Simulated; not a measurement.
Ti₂F₂N:
```xyz
5
Lattice="2.9053 0.0000 0.0000 -1.4527 2.5161 0.0000 0.0000 0.0000 37.0000" Properties=species:S:1:pos:R:3 pbc="T T F"
F      0.0000     0.0000    15.9372
Ti     1.4527     0.8387    17.2560
N      0.0000     0.0000    18.5000
Ti     0.0000     1.6774    19.7440
F      0.0000     0.0000    21.0628
```
The run is spin-polarised; the unstrained layer is weakly ferromagnetic, with parallel moments of about 0.18 μB on the two Ti atoms.
The layer is periodic in x and y and isolated along z.

In-plane strain on the PBE-relaxed layer, atoms relaxed; PBE (plane waves, PAW). Strained cells keep their symmetry and size, so buckling under compression is not allowed; words on stability below refer to the unstrained layer.

```tsv
strain x / y (%)	ΔE (meV/atom)	tension xx (N/m)	tension yy (N/m)	thickness (Å)	work function (eV)
-4 / -4	[?]	[?]	[?]	[?]	[?]
-2 / -2	11.4	-6.54	-6.54	5.17	5.06
-1 / 0	[?]	[?]	[?]	[?]	[?]
0 / 0	0.0	0.00	0.00	5.13	4.99
1 / 0	1.0	2.27	0.64	5.11	4.98
2 / 2	10.4	5.46	5.46	5.08	4.94
4 / 4	39.8	10.01	10.01	5.04	4.89
```

### Question
Fill in the missing entries.

### Answer

- -1 / 0, ΔE (meV/atom): 1.1
- -1 / 0, tension xx (N/m): -2.41
- -1 / 0, tension yy (N/m): -0.66
- -1 / 0, thickness (Å): 5.14
- -1 / 0, work function (eV): 5.01
- -4 / -4, ΔE (meV/atom): 47.9
- -4 / -4, tension xx (N/m): -14.29
- -4 / -4, tension yy (N/m): -14.29
- -4 / -4, thickness (Å): 5.23
- -4 / -4, work function (eV): 5.16

Space group P-3m1 (M2XT2 MXene (hcp sites)-type). The layer was typed in or built on a layer type; whether it exists free-standing was not checked. The PBE relaxation kept the symmetry of its start; its stability against distortions is not shown here. The final state is ferromagnetic; magnetic orders were compared only on coarse meshes, so it is not a proven ground state. No Hubbard U is applied.

Potentials: the later of the program's two PAW sets.
